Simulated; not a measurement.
Values for one crystal, relaxed and computed with plane-wave PAW PBEsol; other levels are named.

* **Volume per atom**: 11.66 Å³
* **Electronic character**: metallic (no gap)
* **Zone-centre stability**: no imaginary mode at Γ
* **Gap with spin–orbit coupling**: none (metallic)
* **Mechanical stability**: stable (all eigenvalues of C positive)
* **Formation energy from the elements (no fitted shifts)**: -1.16 eV/atom
* **Pressure derivative B′**: 4.4

Task: Pick the material that matches.
(A) LaBPd3, cubic perovskite
(B) Nb4N3, I4/mmm (Nb on 4c, Nb on 4e, N on 4d, N on 2a)
(C) BiB, P-6m2 (B on 1a, Bi on 1f)
(D) InGaAs2, R3m (In on 3a, Ga on 3a, As on 3a, As on 3a)

Result: B, Nb4N3, I4/mmm (Nb on 4c, Nb on 4e, N on 4d, N on 2a)

The workflow started from a Materials Project entry (that database holds measured and hypothetical structures alike); the Crystallography Open Database copy checked does not list it. Whether it is the stable phase at ambient conditions was not checked. The cell was relaxed with PBEsol under the symmetry of its start. No spin polarisation was allowed. With an odd number of electrons in the cell and no spin polarisation, the count alone makes it a metal. The references are the lowest solids computed at this level, not always the standard phases (solids in place of the gases). Spin–orbit coupling is left out wherever it is not named.

Potentials: the later of the program's two PAW sets.
